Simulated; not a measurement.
Is this Mg5Se stable against decomposition?

All numbers below come from DFT PBE, scalar-relativistic, plane waves, PAW. All cells share a 420 eV cutoff and Γ-centred k meshes spaced at most about 0.3 Å⁻¹ (about 0.25 or finer for metals, 2π included). No spin polarisation.

The zero of energy is the elements' standard structures at the same level; no fitted shifts are applied.

These are static total energies at zero pressure. The reference form of Se is held partly by dispersion forces, which this level lacks.

The competitors are the elements and 3 reference phases of this chemical system (from databases or known types: Mg5Se, MgSe, MgSe2), relaxed at the same level; other known phases may be missing.

The candidate was reached from: random cell.

```
Mg Se
1.0
     5.88530    0.00000    0.00000
     0.00000    5.88530    0.00000
     0.00000    0.00000    6.61335
Mg Se
5 1
Direct
  0.81631 0.31730 0.43244
  0.18369 0.68270 0.43244
  0.68270 0.81631 0.43244
  0.31730 0.18369 0.43244
  0.00000 0.00000 0.77996
  0.00000 0.00000 0.16514
```

Question: Into what would it decompose?

Answer: Its formation energy is 0.038 eV/atom. The lowest competing mixture at this composition is this:

```
phase       space group             source  share of atoms  ΔE_f (eV/atom)
   Mg                 -            element          0.6667         -0.0019
 MgSe  P6_3mc (No. 186)  Materials Project          0.3333          -1.261
```

The lowest database cell of Mg (-0.0019) lies slightly below the reference, hence the non-zero entry.

The mixture lies at -0.422 eV/atom, and the candidate lies 0.46 eV/atom above it. The candidate matches no cell in the subsets of the Crystallography Open Database and the Materials Project at hand. A phase this far over the hull is unlikely to be made.
